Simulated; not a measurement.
An input:

Input:
```yaml
crystal:
  lattice:
    - [2.7000001774, 0.0, 0.0]
    - [-1.3500000887, 2.3382687439, 0.0]
    - [0.0, 0.0, 4.2768]
  atoms:
    - { symbol: Ru, position: [0.3333333333, 0.6666666667, 0.75] }
    - { symbol: Ru, position: [0.6666666667, 0.3333333333, 0.25] }
kpoints:
  mp_grid: { grid: [14, 14, 8] }
hamiltonian:
  xc: r2scan
  dispersion: d4
  pseudopotentials: { kind: paw }
scf:
  occupations: { method: gaussian, width: 0.1 }
relax:
  f_tol: 0.02
  max_steps: 150
  cell: {}
output: { eigenvalues: true }
```

Problem. How many symmetry operations and irreducible k-points will the run report?

Solution. 24 operations, 120 of 1568 k-points.

Problem. With a cutoff of 500 eV, how many plane waves at Γ?

Solution. 687.

It took around 30 core-seconds (rough) on shared server cores.

Space group P6_3/mmc (hcp (Mg type)). Symmetry was held in the r²SCAN+D4 relaxation. The run is not spin-polarised. The pairwise dispersion correction was not fitted to metals.

Potentials: the later of the program's two PAW sets.

The program is a plane-wave DFT code.
